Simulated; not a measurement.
Au:
```
CELL_PARAMETERS angstrom
      4.47485     0.00000     0.00000
     -2.23742     3.87533     0.00000
      0.00000     0.00000    26.00000
ATOMIC_POSITIONS crystal
  Au 0.33333 0.66667 0.50000
  Au 0.66667 0.33333 0.50000
```
The layer is periodic in x and y and isolated along z.

In-plane strain on the PBE-relaxed layer, atoms relaxed; the unnamed program at the PBE level (PAW). Strained cells keep their symmetry and size, so buckling under compression is not allowed; words on stability below refer to the unstrained layer.

```tsv
strain x / y (%)	ΔE (meV/atom)	tension xx (N/m)	tension yy (N/m)	work function (eV)
-4 / -4	[?]	[?]	[?]	[?]
-2 / -2	16.7	-1.65	-1.65	5.83
-1 / 0	1.1	-0.40	-0.33	5.84
0 / 0	0.0	0.00	0.00	5.84
1 / 0	[?]	[?]	[?]	[?]
2 / 2	13.6	1.17	1.17	5.87
4 / 4	49.5	2.00	2.00	5.90
```

**Question.** What belongs in the gaps?

**Answer.** 
- 1 / 0, ΔE (meV/atom): 1.0
- 1 / 0, tension xx (N/m): 0.37
- 1 / 0, tension yy (N/m): 0.29
- 1 / 0, work function (eV): 5.85
- -4 / -4, ΔE (meV/atom): 73.5
- -4 / -4, tension xx (N/m): -3.88
- -4 / -4, tension yy (N/m): -3.88
- -4 / -4, work function (eV): 5.78

Space group P6/mmm (flat honeycomb). The layer was typed in or built on a layer type; whether it exists free-standing was not checked. It is flat by the symmetry kept. Symmetry was held in the PBE relaxation; whether a distortion lowers the energy is not shown. Scalar-relativistic: spin–orbit coupling is off unless named, which matters more the heavier the elements.

Potentials: the later of the program's two PAW sets.
